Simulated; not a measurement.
Input and command of a plane-wave DFT calculation:

```yaml
crystal:
  lattice:
    - [6.0163895237, 0.0, 0.0]
    - [0.0, 3.7878986349, 6.7331724119]
    - [0.0, -3.7878986349, 6.7331724119]
  atoms:
    - { symbol: Ba, position: [0.0, 0.3511500329, 0.812048136] }
    - { symbol: Ba, position: [0.0, 0.812048136, 0.3511500329] }
    - { symbol: Ba, position: [0.0, 0.3379085211, 0.3379085211] }
    - { symbol: Ba, position: [0.5, 0.1576076719, 0.6847226493] }
    - { symbol: Ba, position: [0.5, 0.6847226493, 0.1576076719] }
    - { symbol: Ba, position: [0.5, 0.1727063354, 0.1727063354] }
    - { symbol: Al, position: [0.0, 0.8122942334, 0.8122942334] }
    - { symbol: W, position: [0.5, 0.67156242, 0.67156242] }
basis:
  ecutwfc: 420
kpoints:
  mp_grid: { grid: [6, 6, 6] }
hamiltonian:
  xc: pbe
scf:
  occupations: { method: gaussian, width: 0.1 }
output:
  forces: true
  stress: true
  eigenvalues: true
  populations: true
```

```bash
dft run input.yaml --threads 1 --pin off --max-ram 2560MiB --backend cpu --events-out ev --progress --plain --runs-dir out
```

Processor: Intel(R) Xeon(R) Processor @ 2.50GHz (Skylake/Cascade Lake), 1 thread, on a host shared with other jobs.

Q: How long does it run, and how much memory does it take?

A: About 2.8 min on 1 thread of Intel(R) Xeon(R) Processor @ 2.50GHz (Skylake/Cascade Lake), on a shared host, peak memory 0.83 GiB. It solves 47 bands at 52 k points (the mesh reduced by the symmetry that the task leaves, which can be less than the crystal's) with about 6007 plane waves, in 8 SCF iterations.
